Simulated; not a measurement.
MgSe (rock salt, Fm-3m) at seven volumes, PBEsol in a plane-wave PAW code, scaled uniformly. One row is withheld.

| V (Å³/atom) | P (GPa) |
|---|---|
| 18.410 | ? |
| 19.017 | 4.55 |
| 19.624 | 2.10 |
| 20.231 | 0.00 |
| 20.838 | -1.80 |
| 21.445 | -3.35 |
| 22.051 | -4.67 |

### Question
Fit the shown pressures and predict the withheld one.

### Answer
P = (3/2)B₀(x^(7/2) − x^(5/2))[1 + (3/4)(B′ − 4)(x − 1)] with x = (V₀/V)^(2/3). Least squares on the six rows gives V₀ = 20.231 Å³/atom, B₀ = 64.7 GPa, B′ = 4.12. At V = 18.410, x = 1.0649 and P = 7.41 GPa. The run itself gave 7.41 GPa.

The cell was relaxed with PBEsol under the symmetry of its start. The volume moved by -30 % from the start of the relaxation.

Potentials: the later of the program's two PAW sets.
